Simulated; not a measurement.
## Is this Ge2F stable against decomposition?

Theory: DFT PBE, scalar-relativistic, plane waves, PAW. Settings: cutoff 420 eV, Γ-centred meshes spaced at most about 0.3 Å⁻¹, and about 0.25 Å⁻¹ or finer for metals (2π included), Gaussian smearing. No spin polarisation.

The zero of energy is the elements' standard structures at the same level (F₂ as a molecule); no fitted shifts are applied.

These are static total energies at zero pressure. Weakly bound directions are ill-defined at this level, which has no dispersion term (GeF2 P2_12_12_1). In Ge2F Fm-3m an odd number of electrons in the primitive cell allows no gap without spin; a larger cell or a magnetic state could open one.

The competitors are the elements and 5 reference phases of this chemical system (from databases or known types: Ge3F8, Ge5F12, Ge7F16, GeF2, GeF4), relaxed at the same level; other known phases may be missing.

The candidate was reached from: random cell.

```cif
data_structure
_symmetry_space_group_name_H-M 'Fm-3m'
_symmetry_Int_Tables_number 225
_cell_length_a 6.0150
_cell_length_b 6.0150
_cell_length_c 6.0150
_cell_angle_alpha 90.000
_cell_angle_beta 90.000
_cell_angle_gamma 90.000
_cell_volume 217.63
loop_
_atom_site_label
_atom_site_type_symbol
_atom_site_symmetry_multiplicity
_atom_site_Wyckoff_symbol
_atom_site_fract_x
_atom_site_fract_y
_atom_site_fract_z
_atom_site_occupancy
Ge1 Ge 8 c 0.25000 0.75000 0.75000 1
F1 F 4 b 0.50000 0.00000 0.00000 1
```

**Question.** Is it stable, and against what?

**Answer.** Not stable. Its formation energy is -0.099 eV/atom. The lowest competing mixture at this composition is this:

```json
{"phase": "Ge", "space group": "-", "source": "element", "share of atoms": "0.5000", "ΔE_f (eV/atom)": "-0.0032"}
{"phase": "GeF2", "space group": "P2_12_12_1 (No. 19)", "source": "COD", "share of atoms": "0.5000", "ΔE_f (eV/atom)": "-2.095"}
```

The lowest database cell of Ge (-0.0032) lies slightly below the reference, hence the non-zero entry.

The mixture lies at -1.049 eV/atom, and the candidate lies 0.95 eV/atom above it. The candidate matches no cell in the subsets of the Crystallography Open Database and the Materials Project at hand. A phase this far over the hull is unlikely to be made. It has the anti-fluorite type.
